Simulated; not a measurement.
BeTe:
```
BeTe
1.0
    0.00000     2.65083     2.65083
    2.65083     0.00000     2.65083
    2.65083     2.65083     0.00000
Be Te
1 1
Direct
  0.00000   0.00000   0.00000
  0.50000   0.50000   0.50000
```

Relaxed with PBEsol. Special points in fractions of this cell's reciprocal vectors: Γ (0.000, 0.000, 0.000); X (0.500, 0.000, 0.500); U (0.625, 0.250, 0.625); K (0.375, 0.375, 0.750); L (0.500, 0.500, 0.500); W (0.500, 0.250, 0.750).

Question: List the band energies nearest the Fermi level at these points for PBEsol (plane waves, PAW).

Answer: In eV from the Fermi level; about four levels below and three above (degenerate sets whole), none deeper than 8.9 eV; points with the same levels are listed once.

| k | below | above |
|---|---|---|
| Γ | -0.27 -0.27 -0.27 | 3.34 6.37 6.37 6.37 |
| X | -6.32 -3.15 -3.15 -0.91 | 2.88 9.07 9.07 |
| U | -5.71 -5.19 -2.48 | 0.55 5.76 6.36 |
| L | -7.03 -0.28 -0.28 | 2.27 2.27 2.96 |
| W | -5.13 -5.13 -4.30 | 3.49 3.50 7.35 7.35 |

Space group Fm-3m (rock salt). The start of the workflow was typed in or built on a structure type; neither database checked (COD, Materials Project) lists it. COD files the formula under space group No. 216, so this cell is another polymorph or a model. Its standing as an ambient phase is unchecked. Symmetry was held in the PBEsol relaxation. At this level the phase is dynamically unstable (imaginary phonons). Spin–orbit coupling is left out wherever it is not named.

Potentials: the earlier of the program's two PAW sets. The files were generated under PBE; for other functionals the program regenerates the frozen cores, and for LDA and PBEsol the local potential too.
